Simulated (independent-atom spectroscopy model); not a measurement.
Calculated thin-foil intensities (RBEB ionisation, xraylib yields and rates) for an ideal detector. Only a fixed set of main lines is modelled (Kα, Kβ; from Sc Lℓ, Lη, Lα, Lβ1-4,6,15, Lγ1-3; from Gd Mα and Mβ, which are rough), and Siegbahn partners within 80 eV are merged at their weighted mean. Lines under 0.5 % are left out. Conditions: 200 keV beam, spectrum up to 40 keV.

Q: Every element of the compound shows at least one peak. Which elements are present, and in what ratio?

| energy (keV) | relative intensity |
| --- | --- |
| 0.615 | 1.0 |
| 0.704 | 9.5 |
| 0.718 | 2.7 |
| 0.792 | 0.54 |
| 1.239 | 31.1 |
| 1.272 | 12.1 |
| 3.045 | 3.7 |
| 3.272 | 1.2 |
| 3.443 | 100.0 |
| 3.663 | 42.3 |
| 3.734 | 17.7 |
| 3.792 | 0.76 |
| 3.905 | 11.8 |
| 4.132 | 5.1 |
| 4.376 | 3.5 |
| 5.546 | 2.0 |
| 6.269 | 48.9 |
| 6.284 | 0.58 |
| 6.400 | 13.0 |
| 6.940 | 4.2 |
| 6.977 | 21.7 |
| 7.058 | 1.7 |
| 7.097 | 5.9 |
| 7.367 | 8.2 |
| 8.105 | 3.8 |
| 8.413 | 2.5 |
| 25.044 | 10.2 |
| 25.271 | 19.0 |
| 28.471 | 5.3 |
| 29.112 | 1.0 |

In this model the signal per atom, relative to the largest, is 1.00 for the peak at 6.400, 0.942 for the peak at 6.269, 0.963 for the peak at 3.443.

A: Tb₄FeSn₈. Assignments: 0.615 Fe Lℓ, 0.704 Fe Lα1,2, 0.718 Fe Lβ1, 0.792 Fe Lβ3,4, 1.239 Tb Mα1,2, 1.272 Tb Mβ, 3.045 Sn Lℓ, 3.272 Sn Lη, 3.443 Sn Lα1,2, 3.663 Sn Lβ1, 3.734 Sn Lβ3,4, 3.792 Sn Lβ6, 3.905 Sn Lβ2,15, 4.132 Sn Lγ1, 4.376 Sn Lγ2,3, 5.546 Tb Lℓ, 6.269 Tb Lα1,2, 6.284 Tb Lη, 6.400 Fe Kα1,2, 6.940 Tb Lβ4, 6.977 Tb Lβ1, 7.058 Fe Kβ1,3, 7.097 Tb Lβ3, 7.367 Tb Lβ2,15, 8.105 Tb Lγ1, 8.413 Tb Lγ2,3, 25.044 Sn Kα2, 25.271 Sn Kα1, 28.471 Sn Kβ1,3, 29.112 Sn Kβ2. Intensity over signal per atom gives Fe 13.0/1.00 ≈ 13, Tb 48.9/0.942 ≈ 52, Sn 100.0/0.963 ≈ 100, in the ratio 1 : 4 : 8.
